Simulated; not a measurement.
## AcBi (zincblende structure)

Level of theory: DFT, r²SCAN, scalar-relativistic, no spin polarisation; plane waves to 600 eV with PAW datasets, 6×6×6 k-mesh, Gaussian smearing of 0.05 eV. The datasets are the program's generated set soft_2.

```yaml
crystal:
  lattice:
    - [0.00000, 3.81855, 3.81855]
    - [3.81855, 0.00000, 3.81855]
    - [3.81855, 3.81855, 0.00000]
  atoms:
    - { symbol: Ac, position: [0.00000, 0.00000, 0.00000] }
    - { symbol: Bi, position: [0.25000, 0.25000, 0.25000] }
```

The start was a prototype's sites filled with these elements, not a measured cell.

Elastic constants come from the stress of slightly strained cells with relaxed atoms, in GPa, Voigt order xx, yy, zz, yz, xz, xy in the Cartesian frame of the vectors above.

```
30.67 28.71 28.71  0.00  0.00  0.00
28.71 30.67 28.71  0.00  0.00  0.00
28.71 28.71 30.67  0.00  0.00  0.00
 0.00  0.00  0.00  3.81  0.00  0.00
 0.00  0.00  0.00  0.00  3.81  0.00
 0.00  0.00  0.00  0.00  0.00  3.81
```

Work out the Voigt, Reuss and Hill moduli.

Voigt: K = (C11 + C22 + C33 + 2(C12 + C13 + C23))/9 = 29 GPa, G = (C11 + C22 + C33 − C12 − C13 − C23 + 3(C44 + C55 + C66))/15 = 2.7 GPa. Reuss, from the compliances S = C⁻¹: K = 29 GPa, G = 1.8 GPa. Hill means: K = 29 GPa, G = 2.2 GPa.

And Young's modulus, Poisson's ratio, Pugh's ratio and the anisotropy?

E = 9KG/(3K + G) = 6.5 GPa, ν = (3K − 2G)/(6K + 2G) = 0.46, K/G = 13.21 (over the 1.75 that Pugh's rule, made for metals, takes as the line between brittle and ductile), universal anisotropy index 5G_V/G_R + K_V/K_R − 6 = 2.6. The eigenvalues of C are 2.0, 2.0, 3.8, 3.8, 3.8, 88 GPa, all positive.

What sound velocities and Debye temperature follow for a polycrystal?

With a density of 6.501 g/cm³ (mean mass 218.0 u, 55.68 Å³/atom), K = 29.36 and G = 2.23 GPa from the unrounded constants, v_l = √((K + 4G/3)/ρ) = 2230 m/s and v_t = √(G/ρ) = 590 m/s. The mean [(1/v_l³ + 2/v_t³)/3]^(−1/3) is 670 m/s, and θ_D = (ħ/k_B)(6π²/V)^(1/3) v_m ≈ 52 K, with V the volume an atom. This is the low-temperature, elastic estimate.

The equation of state, an independent route, gives B0 = 29 GPa, against 29 GPa here.

 Spin–orbit coupling, which matters for such heavy elements, is left out.

Wall time of the runs with 2 atoms in the input, where recorded: r2SCAN single point (6 runs), 12 to 54 s each; r2SCAN elastic-constant run, 4.1 min. They ran on 2 threads (processor not recorded). This isn't a like-for-like benchmark. The program was a development build.
